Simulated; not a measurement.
A run. Input:

Input:
```yaml
crystal:
  lattice:
    - [10.7305103673, 0.0, 0.0]
    - [-5.3652551837, 9.2928945737, 0.0]
    - [0.0, 0.0, 10.9008286693]
  atoms:
    - { symbol: Ge, position: [0.1323771325, 0.8676228675, 0.0] }
    - { symbol: Ge, position: [0.264754265, 0.1323771325, 0.0] }
    - { symbol: Ge, position: [0.4189861023, 0.2094930512, 0.1870643871] }
    - { symbol: Ge, position: [0.6666666667, 0.3333333333, 0.1122779282] }
    - { symbol: Ge, position: [0.6666666667, 0.3333333333, 0.8877220718] }
    - { symbol: Ge, position: [0.7905069488, 0.5810138977, 0.8129356129] }
    - { symbol: Ge, position: [0.8676228675, 0.735245735, 0.0] }
    - { symbol: Ge, position: [0.0, 0.6196106557, 0.6878126121] }
    - { symbol: Ge, position: [0.0, 0.3803893443, 0.6878126121] }
    - { symbol: Ge, position: [0.7905069488, 0.2094930512, 0.8129356129] }
    - { symbol: Ge, position: [0.8676228675, 0.1323771325, 0.0] }
    - { symbol: Ge, position: [0.0, 0.7569717259, 0.5] }
    - { symbol: Ge, position: [0.2094930512, 0.7905069488, 0.1870643871] }
    - { symbol: Ge, position: [0.2094930512, 0.7905069488, 0.8129356129] }
    - { symbol: Ge, position: [0.3333333333, 0.6666666667, 0.1122779282] }
    - { symbol: Ge, position: [0.3333333333, 0.6666666667, 0.8877220718] }
    - { symbol: Ge, position: [0.2094930512, 0.4189861023, 0.1870643871] }
    - { symbol: Ge, position: [0.3803893443, 0.3803893443, 0.3121873879] }
    - { symbol: Ge, position: [0.6196106557, 0.6196106557, 0.6878126121] }
    - { symbol: Ge, position: [0.5810138977, 0.7905069488, 0.8129356129] }
    - { symbol: Ge, position: [0.0, 0.2430282741, 0.5] }
    - { symbol: Ge, position: [0.2094930512, 0.4189861023, 0.8129356129] }
    - { symbol: Ge, position: [0.1323771325, 0.264754265, 0.0] }
    - { symbol: Ge, position: [0.3803893443, 0.3803893443, 0.6878126121] }
    - { symbol: Ge, position: [0.2430282741, 0.2430282741, 0.5] }
    - { symbol: Ge, position: [0.4189861023, 0.2094930512, 0.8129356129] }
    - { symbol: Ge, position: [0.735245735, 0.8676228675, 0.0] }
    - { symbol: Ge, position: [0.5810138977, 0.7905069488, 0.1870643871] }
    - { symbol: Ge, position: [0.0, 0.6196106557, 0.3121873879] }
    - { symbol: Ge, position: [0.7569717259, 0.7569717259, 0.5] }
    - { symbol: Ge, position: [0.6196106557, 0.6196106557, 0.3121873879] }
    - { symbol: Ge, position: [0.7905069488, 0.5810138977, 0.1870643871] }
    - { symbol: Ge, position: [0.3803893443, 0.0, 0.3121873879] }
    - { symbol: Ge, position: [0.2430282741, 0.0, 0.5] }
    - { symbol: Ge, position: [0.3803893443, 0.0, 0.6878126121] }
    - { symbol: Ge, position: [0.6196106557, 0.0, 0.6878126121] }
    - { symbol: Ge, position: [0.6196106557, 0.0, 0.3121873879] }
    - { symbol: Ge, position: [0.7569717259, 0.0, 0.5] }
    - { symbol: Ge, position: [0.7905069488, 0.2094930512, 0.1870643871] }
    - { symbol: Ge, position: [0.0, 0.3803893443, 0.3121873879] }
kpoints:
  mp_grid: { grid: [3, 3, 3] }
  band_path:
    path:
      - [[0.0, 0.0, 0.0], [0.5, 0.0, 0.0], [0.3333333333, 0.3333333333, 0.0], [0.0, 0.0, 0.0], [0.0, 0.0, 0.5], [0.5, 0.0, 0.5], [0.3333333333, 0.3333333333, 0.5], [0.0, 0.0, 0.5]]  # Γ-M-K-Γ-A-L-H-A
      - [[0.5, 0.0, 0.5], [0.5, 0.0, 0.0]]  # L-M
      - [[0.3333333333, 0.3333333333, 0.5], [0.3333333333, 0.3333333333, 0.0]]  # H-K
      - [VBM, CBM]
    npoints: 7
basis: { xc_grid: 2 }
hamiltonian:
  xc: pbe
  pseudopotentials: { kind: paw }
scf:
  n_extra_bands: 40
  convergence: { dr2_threshold: 0.0000000001 }
  occupations: { method: fixed }
checkpoint: { write: static.run }
output:
  forces: true
  stress: true
  eigenvalues: true
  cutoff_correction: 700 eV
  dos:
    e_range: [-15.0, 12.0]
    de: 0.05
    nscf_kmesh: { grid: [5, 5, 4] }
    projected: { site_lists: { cell: [Ge] } }
```

Output (shortened):

```
Pseudopotential: Ge, paw, valence charge 14
Functional definition: PBE
Crystal: 40 atoms, lattice volume = 1087.003 Å³
Basis set: ecut = 420 eV, 21199 PW (Γ), exchange–correlation on 144×144×150 points (8 copies of the dense FFT grid, shifted against one another)
Bands: 320, of which v1, the nominal top of the filled ones, is band 280 counted from 1 (279 counted from 0)
Symmetry: 24 space group operations
Space group: P6/mmm (ITA 191), of the structure as read, at distance tolerance 1.0e-4 Å
k-points: 6 of 27
SCF iter   1: F=—  HF=-171797.474943 eV  |F-HF|=—  |Δ(HF+E_count)|=         —  Δρ=1.50e-3  dr2=1.06e-1  ethr=1.77e-3  ⟨swp⟩=4.7  Hψ=5761  notcnv=0  defer=225
preconditioner: auto → Resta (q_TF=auto, 2.443 Å⁻¹)
SCF iter   2: F=—  HF=-171797.467830 eV  |F-HF|=—  |Δ(HF+E_count)|=   7.11e-3  Δρ=1.24e-3  dr2=3.63e-2  ethr=1.89e-5  ⟨swp⟩=2.0  Hψ=3764  notcnv=0  defer=226
SCF iter   3: F=—  HF=-171797.476262 eV  |F-HF|=—  |Δ(HF+E_count)|=   8.43e-3  Δρ=6.12e-4  dr2=1.47e-2  ethr=6.48e-6  ⟨swp⟩=3.3  Hψ=3259  notcnv=0  defer=227
SCF iter   4: F=—  HF=-171797.492217 eV  |F-HF|=—  |Δ(HF+E_count)|=   1.60e-2  Δρ=3.51e-4  dr2=1.02e-3  ethr=2.62e-6  ⟨swp⟩=2.8  Hψ=2215  notcnv=0  defer=227
SCF iter   5: F=—  HF=-171797.492596 eV  |F-HF|=—  |Δ(HF+E_count)|=   3.79e-4  Δρ=1.07e-4  dr2=3.57e-4  ethr=1.81e-7  ⟨swp⟩=2.0  Hψ=3405  notcnv=0  defer=221
SCF iter   6: F=—  HF=-171797.492979 eV  |F-HF|=—  |Δ(HF+E_count)|=   3.83e-4  Δρ=3.86e-5  dr2=2.86e-5  ethr=6.38e-8  ⟨swp⟩=2.0  Hψ=2202  notcnv=0  defer=216
SCF iter   7: F=—  HF=-171797.492797 eV  |F-HF|=—  |Δ(HF+E_count)|=   1.82e-4  Δρ=1.77e-5  dr2=4.89e-6  ethr=5.10e-9  ⟨swp⟩=2.2  Hψ=3603  notcnv=0  defer=210
SCF iter   8: F=—  HF=-171797.492796 eV  |F-HF|=—  |Δ(HF+E_count)|=   6.86e-7  Δρ=6.50e-6  dr2=4.65e-7  ethr=8.73e-10  ⟨swp⟩=2.0  Hψ=3396  notcnv=0  defer=213
SCF iter  13: F=-171797.492797 eV  HF=-171797.492797 eV  |F-HF|=8.73e-11  |Δ(HF+E_count)|=  3.49e-10  Δρ=3.47e-8  dr2=3.19e-11  ethr=1.00e-12  ⟨swp⟩=11.2  Hψ=8628  notcnv=0
SCF 1 converged in 13 iterations: F = -171797.492797 eV  dr2 = 3.19e-11
NSCF: frozen V_eff on 28 k-points
NSCF: frozen V_eff on 28 k-points
NSCF: frozen V_eff on 28 k-points
NSCF: frozen V_eff on 4 k-points
NSCF: frozen V_eff on 6 k-points
NSCF: frozen V_eff on 6 k-points
NSCF: frozen V_eff on 6 k-points
NSCF: frozen V_eff on 3 k-points
NSCF: frozen V_eff on 74 k-points
concurrent solve slots capped 8 → 7: at 8 slots the entry's largest phase would hold 20.49 GiB against the 19.64 GiB of host memory that it is priced against …
the eigensolver's widest matrix products are made a tile of their output at a time, on all their threads, and a slot's buffer for their partial sums shrinks …
NSCF: frozen V_eff on 15 k-points
SCF converged after 13 iterations
Free energy (F): -171797.492797 eV
Harris-Foulkes:  -171797.492797 eV  (|F-HF|=8.73e-11)
Internal energy: -171797.492797 eV  (E = F + TS)
E sigma→0 (E₀):  -171797.492797 eV
Estimated correction to a cutoff of 700 eV: -0.048056 eV
Fermi energy:    5.651248 eV
--- Per-component energies (eV) ---
  E_band       = -7087.263308
  E_kinetic    = 4433.871149
  E_local      = -112832.435342  (includes V_loc(G=0)·N_el)
  E_nonlocal   = 16726.545668
  E_hartree    = 49825.288929
  E_xc         = -3010.444734
  E_vxc        = -2567.084218  (∫ρ·V_xc dr)
  E_paw        = -80784.527256  (= ΣΔE_a)
  E_vpaw       = -12498.750020  (= ΣTr[D̂ρ^β])
  E_aug_tail   = 0.011927  (compensation charges beyond the density's cutoff)
  E_ewald      = -46155.803137
  E_smearing   =  0.000000  (= −TS)
  E_closure    = 0.000000  (closes the sum)
  Σ components = -171797.492797   (vs F -171797.492797, Δ=0.00e0)
  [band-id]    e_kinetic+e_local+e_nonlocal+2·e_hartree+e_vxc+e_vpaw+e_augmentation_tail = -7087.262978   (vs E_band -7087.263308, Δ=3.30e-4)
--- Forces (eV/Å), atoms counted from 1 ---
  atom   1  Ge    -0.00040421     0.00023337     0.00000000
  atom   2  Ge    -0.00040421    -0.00023337     0.00000000
  atom   3  Ge     0.00023903     0.00013800    -0.00008108
  atom   4  Ge     0.00000000     0.00000000     0.00073303
  atom   5  Ge     0.00000000     0.00000000    -0.00073303
  atom   6  Ge     0.00000000    -0.00027601     0.00008108
  atom   7  Ge     0.00000000     0.00046674     0.00000000
  atom   8  Ge     0.00007147    -0.00012380     0.00049037
  atom   9  Ge    -0.00007147     0.00012380     0.00049037
  atom  10  Ge    -0.00023903     0.00013800     0.00008108
  atom  11  Ge     0.00040421    -0.00023337     0.00000000
  atom  12  Ge    -0.00004517     0.00007824     0.00000000
  atom  13  Ge     0.00023903    -0.00013800    -0.00008108
  atom  14  Ge     0.00023903    -0.00013800     0.00008108
  atom  15  Ge     0.00000000     0.00000000     0.00073303
  atom  16  Ge     0.00000000     0.00000000    -0.00073303
  atom  17  Ge     0.00000000     0.00027601    -0.00008108
  atom  18  Ge     0.00007147     0.00012380    -0.00049037
  atom  19  Ge    -0.00007147    -0.00012380     0.00049037
  atom  20  Ge    -0.00023903    -0.00013800     0.00008108
  atom  21  Ge     0.00004517    -0.00007824     0.00000000
  atom  22  Ge     0.00000000     0.00027601     0.00008108
  atom  23  Ge     0.00000000    -0.00046674     0.00000000
  atom  24  Ge     0.00007147     0.00012380     0.00049037
  atom  25  Ge    -0.00004517    -0.00007824     0.00000000
  atom  26  Ge     0.00023903     0.00013800     0.00008108
  atom  27  Ge     0.00040421     0.00023337     0.00000000
  atom  28  Ge    -0.00023903    -0.00013800    -0.00008108
  atom  29  Ge     0.00007147    -0.00012380    -0.00049037
  atom  30  Ge     0.00004517     0.00007824     0.00000000
  atom  31  Ge    -0.00007147    -0.00012380    -0.00049037
  atom  32  Ge     0.00000000    -0.00027601    -0.00008108
  atom  33  Ge     0.00014295     0.00000000    -0.00049037
  atom  34  Ge    -0.00009034     0.00000000     0.00000000
  atom  35  Ge     0.00014295     0.00000000     0.00049037
  atom  36  Ge    -0.00014295     0.00000000     0.00049037
  atom  37  Ge    -0.00014295     0.00000000    -0.00049037
  atom  38  Ge     0.00009034     0.00000000     0.00000000
  atom  39  Ge    -0.00023903     0.00013800    -0.00008108
  atom  40  Ge    -0.00007147     0.00012380    -0.00049037
  max |Σ_I F_I| component: 1.39e-17 eV/Å
--- Stress (GPa, compression-positive) ---
        0.003438       0.000000       0.000000
        0.000000       0.003438       0.000000
        0.000000       0.000000      -0.003715
  P = ⅓ Tr σ = 0.0011 GPa (0.011 kbar)
--- Band table (eV; the first three rows and the last of 6) ---
  k-point 0: bands = ["-18.4720", "-18.4605", "-18.4466", "-18.4466", "-18.4440", "-18.4440", "-18.4349", "-18.4244", "-18.4244", "-18.4216", "-18.4216", "-18.4025", "-18.4021", "-18.3952", "-18.3773", "-18.3773", "-18.3766", "-18.3766", "-18.3662", …
  k-point 1: bands = ["-18.4720", "-18.4605", "-18.4466", "-18.4466", "-18.4440", "-18.4440", "-18.4349", "-18.4244", "-18.4244", "-18.4216", "-18.4216", "-18.4025", "-18.4021", "-18.3952", "-18.3773", "-18.3773", "-18.3766", "-18.3766", "-18.3661", …
  k-point 2: bands = ["-18.4708", "-18.4604", "-18.4496", "-18.4477", "-18.4436", "-18.4426", "-18.4332", "-18.4287", "-18.4267", "-18.4192", "-18.4169", "-18.4059", "-18.4016", "-18.3919", "-18.3825", "-18.3806", "-18.3770", "-18.3756", "-18.3666", …
  k-point 5: bands = ["-18.4700", "-18.4604", "-18.4497", "-18.4497", "-18.4426", "-18.4426", "-18.4305", "-18.4299", "-18.4299", "-18.4162", "-18.4162", "-18.4085", "-18.4013", "-18.3897", "-18.3834", "-18.3834", "-18.3762", "-18.3762", "-18.3685", …
```

Cost: around 50 core-minutes (rough) on shared cores.

The start of the workflow was typed in or built on a structure type; neither database checked (COD, Materials Project) lists it. It is not the phase usual at ambient conditions (space group No. 227). Symmetry was held in the PBE relaxation; its stability against distortions is not shown here. Spin–orbit coupling is left out wherever it is not named.

Potentials: the later of the program's two PAW sets.

The program is a plane-wave DFT code.
